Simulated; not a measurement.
# Is this Hf3Te stable against decomposition?

The calculation used an electronic-structure code, DFT PBE, scalar-relativistic, plane waves, PAW. All cells share a 420 eV cutoff and Γ-centred k meshes spaced about 0.3 Å⁻¹ or finer (0.25 for metals, 2π included). No spin polarisation.

Formation energies are uncorrected and refer to the elements' standard structures at the same level.

These are static total energies at zero pressure. No dispersion correction is applied, so the spacing and binding between layers, chains or molecules are poorly described (Hf3Te P4/nmm, Hf3Te2 I4/mmm). These runs have no spin–orbit coupling, which can matter for Hf and Te. The reference form of Te is held partly by dispersion forces, which this level lacks.

The competitors are the elements and 6 reference phases of this chemical system (from databases or known types: Hf2Te, Hf2Te3, Hf3Te2, HfTe2, HfTe3, HfTe5), relaxed at the same level; other known phases may be missing.

The candidate was reached from: a cell proposed by chemical analogy.

```cif
data_structure
_symmetry_space_group_name_H-M 'P4/nmm:1'
_symmetry_Int_Tables_number 129
_cell_length_a 3.7375
_cell_length_b 3.7375
_cell_length_c 14.2060
_cell_angle_alpha 90.000
_cell_angle_beta 90.000
_cell_angle_gamma 90.000
_cell_volume 198.44
loop_
_atom_site_label
_atom_site_type_symbol
_atom_site_symmetry_multiplicity
_atom_site_Wyckoff_symbol
_atom_site_fract_x
_atom_site_fract_y
_atom_site_fract_z
_atom_site_occupancy
Hf1 Hf 2 c 0.50000 0.00000 0.21099 1
Hf2 Hf 2 c 0.00000 0.50000 0.33481 1
Hf3 Hf 2 c 0.00000 0.50000 0.55257 1
Te1 Te 2 c 0.00000 0.50000 0.11655 1
```

Problem. Into what would it decompose?

Solution. Its formation energy is -0.326 eV/atom. The lowest competing mixture at this composition is this:

```csv
phase,space group,source,share of atoms,ΔE_f (eV/atom)
Hf,-,element,0.3750,-0.0012
Hf3Te2,I4/mmm (No. 139),Materials Project,0.6250,-0.601
```

The lowest database cell of Hf (-0.0012) lies slightly below the reference, hence the non-zero entry.

The mixture lies at -0.376 eV/atom, and the candidate lies 50 meV/atom above it. The candidate matches no cell in the subsets of the Crystallography Open Database and the Materials Project at hand. Such a margin is small enough for a metastable phase. Phonons aren't part of this comparison.
